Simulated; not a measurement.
Total density of states per atom from PBEsol in a plane-wave PAW code, in 0.25 eV bins, energy from the Fermi level:

(E (eV), states/eV/atom): (-7.25, 0.00); (-7.00, 3.16); (-6.75, 3.92); (-6.50, 3.15); (-6.25, 3.41); (-6.00, 4.06); (-5.75, 1.85); (-5.50, 0.44); (-5.25, 0.00); (-5.00, 0.00); (-4.75, 0.00); (-4.50, 0.00); (-4.25, 0.00); (-4.00, 0.03); (-3.75, 0.46); (-3.50, 1.18); (-3.25, 0.86); (-3.00, 0.50); (-2.75, 0.40); (-2.50, 0.43); (-2.25, 0.58); (-2.00, 0.80); (-1.75, 0.90); (-1.50, 0.88); (-1.25, 1.12); (-1.00, 1.59); (-0.75, 1.21); (-0.50, 0.67); (-0.25, 0.34); (0.00, 0.03); (0.25, 0.00); (0.50, 0.01); (0.75, 0.02); (1.00, 0.03); (1.25, 0.04); (1.50, 0.05); (1.75, 0.07); (2.00, 0.08); (2.25, 0.09); (2.50, 0.10); (2.75, 0.12); (3.00, 0.14); (3.25, 0.16); (3.50, 0.18); (3.75, 0.20); (4.00, 0.24); (4.25, 0.29); (4.50, 0.28); (4.75, 0.26)

Question: Which of these materials gives this?
A. CdO, wurtzite
B. ZrO2, Pca2_1 (Zr on 4a, O on 4a, O on 4a)
C. TaNO, P2_1/c (Ta on 4e, N on 4e, O on 4e)
D. V2O3, corundum

Answer: A, CdO, wurtzite. Within 0.5 eV of the Fermi level: O 2p 83 %, Cd 4d 14 %. Projections are on Löwdin-orthogonalised atomic valence shells; empty p or d shells of many metals are not among them.

Space group P6_3mc (wurtzite). The workflow started from a Materials Project entry (that database holds measured and hypothetical structures alike); the Crystallography Open Database copy checked does not list it. It is not the phase usual at ambient conditions (space group No. 225). The PBEsol relaxation kept the symmetry of its start; whether a distortion lowers the energy is not shown. Spin–orbit coupling is left out wherever it is not named.

Potentials: the later of the program's two PAW sets.
